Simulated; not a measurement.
SiO2 (rutile, P4_2/mnm) at seven volumes, the unnamed program at the LDA level (PAW), shape and atoms relaxed at each. One row is withheld.

```csv
V (Å³/atom),P (GPa),gap on the k-mesh (eV)
6.968,36.31,6.61
7.198,22.11,6.56
7.428,10.08,6.31
7.658,-0.01,5.81
7.887,-8.41,5.35
8.117,?,?
8.347,-20.64,4.60
```

### Question
Fit the shown pressures and predict the withheld one.

### Answer
P = (3/2)B₀(x^(7/2) − x^(5/2))[1 + (3/4)(B′ − 4)(x − 1)] with x = (V₀/V)^(2/3). Least squares on the six rows gives V₀ = 7.659 Å³/atom, B₀ = 301 GPa, B′ = 5.20. At V = 8.117, x = 0.9620 and P = -15.03 GPa. The run itself gave -15.24 GPa.

### Question
Do the same for the gap.

### Answer
A parabola in y = ln(V/V₀) gives E_g = 5.86 + (-12.2)y + (-36)y² eV; at y = 0.0581 that is 5.03 eV. The run gave 4.95 eV, so a single parabola does not describe the gap well over this range; the band edges may move to other bands or points.

This is a known high-pressure phase of the composition, computed here without thermal motion, both compressed and stretched (negative pressures). Symmetry was held in the LDA relaxation; phonons on a q-mesh, run only at the zero-pressure volume, show no instability there.

Potentials: the later of the program's two PAW sets.
